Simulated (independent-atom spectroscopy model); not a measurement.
Simulated: angle-resolved photoelectron peak ratio of a uniform film on a substrate, with effective attenuation lengths from TPP-2M inelastic mean free paths (nominal band gaps) corrected for elastic scattering by the single-scattering albedo, Dirac-Hartree-Slater cross sections, magic-angle geometry in the dipole approximation. Angles are from the surface normal. Film Hf (12.18 g/cm³) on Si (2.33 g/cm³), photon energy 1486.7 eV, peaks Hf 4d5/2 (film) and Si 2s (substrate).

Attenuation lengths: 1.90 nm for the film peak in the film, 1.97 nm for the substrate peak in the film and 2.75 nm in the substrate.

Q: The model is R = R∞·[1 − exp(−d/(L_f cos θ))]/exp(−d/(L_s cos θ)), with L_f and L_s the lengths of the film and substrate peaks in the film, and R∞ = 5.263 the ratio of the two bulk signals. How thick is the film?

```csv
emission angle (°),film/substrate ratio
0,3.09
10,3.15
20,3.34
30,3.70
40,4.34
45,4.82
50,5.49
55,6.45
```

A: d = 0.89 nm. At normal emission 1 − exp(−d/L_f) = 0.374 and exp(−d/L_s) = 0.637, which gives R ≈ 3.09.
